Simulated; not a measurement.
Relaxed TaS₂ (CdI2 type):

```yaml
crystal:
  lattice:
    - [3.32882, 0.00000, 0.00000]
    - [-1.66441, 2.88285, 0.00000]
    - [0.00000, 0.00000, 5.78549]
  atoms:
    - { symbol: Ta, position: [0.00000, 0.00000, 0.00000] }
    - { symbol: S, position: [0.33333, 0.66667, 0.26700] }
    - { symbol: S, position: [0.66667, 0.33333, 0.73300] }
```

These are PBE-D3(BJ) (plane waves to 420 eV, PAW, scalar-relativistic) values and carry that method's errors. k mesh 13×13×7 (Γ-centred), Fermi-Dirac smearing 0.05 eV. With partly filled bands, energies and forces of such displacements shift with the k mesh and the smearing. Spin-orbit coupling is left out, though Ta is heavy. TaS2 is run without spin polarisation. TaS2 was relaxed with its symmetry unable to fall.

One atom of the cell was then moved (with its periodic images), all else fixed, and the forces (eV/Å) came out as:

| atom | Fx | Fy | Fz |
|---|---|---|---|
| Ta1 | -0.564 | -0.079 | 0.154 |
| S2 | -0.237 | -0.004 | -0.005 |
| S3 | 0.801 | 0.083 | -0.149 |

**Question.** Which atom was moved, and by which vector (Å)?

**Answer.** S3, by (-0.12, 0.00, 0.00), 0.12 Å in all.

(For displaced atoms, the force is minus the slope of the energy, and its curvature is a force constant, which sets phonon frequencies.)
